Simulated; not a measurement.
LaCoSi2 in space group Cmcm (No. 63; La on 4c, Co on 4c, Si on 4c, Si on 4c), plane-wave PAW r²SCAN, all energies at zero smearing, with the estimated change up to a 700 eV cutoff added, with one set of potentials and settings (totals compare only within such a set). Cell of 8 atoms (2 La, 2 Co, 4 Si): -25354.558 eV.

```csv
element,reference phase,E (eV/atom)
La,"P6_3/mmc, 4 atoms in the cell",-6264.8722
Co,"Fm-3m, 1 atoms in the cell, spin-polarised",-5131.5563
Si,"Fd-3m, 2 atoms in the cell",-639.0665
```

Formation energy per atom, worked out: (-25354.558 − 2×(-6264.8722) − 2×(-5131.5563) − 4×(-639.0665))/8 = -0.679 eV/atom (-66 kJ per mol of atoms), at 0 K, without zero-point energy or fitted corrections.

The first step of the workflow began from a Materials Project structure, measured or hypothetical; the Crystallography Open Database copy checked does not list it. Whether it is the stable phase at ambient conditions was not checked. Symmetry was held in the r²SCAN relaxation; whether a distortion lowers the energy is not shown. No spin polarisation was allowed. The references are the lowest solids computed at this level, not always the standard phases. Spin–orbit coupling is left out wherever it is not named.

Potentials: the earlier of the program's two PAW sets.
